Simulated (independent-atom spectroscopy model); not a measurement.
## Electron backscattering and penetration of EuCu₂Sb₂

Material: EuCu₂Sb₂, density 7.94 g/cm³ (from a DFT-relaxed cell). Monte Carlo simulation with 6000 electron tracks, free-atom Dirac elastic cross sections and the Joy-Luo stopping power; no straggling, secondaries or channelling.

Beam tilt 45° from the normal.

| beam (keV) | backscatter coefficient | mean exit energy / beam energy | depth holding 99 % of tracks (nm) | median deposition depth (nm) | radius holding 90 % of exits (nm) |
| --- | --- | --- | --- | --- | --- |
| 7 | 0.48 | 0.76 | 220 | 58 | 120 |
| 20 | 0.50 | 0.78 | 1100 | 310 | 640 |
| 50 | 0.50 | 0.79 | 5100 | 1400 | 2800 |

Run: 1.8 s of CPU time on 1 thread of Intel(R) Xeon(R) Processor @ 2.60GHz (shared host), peak memory 0.87 GiB.
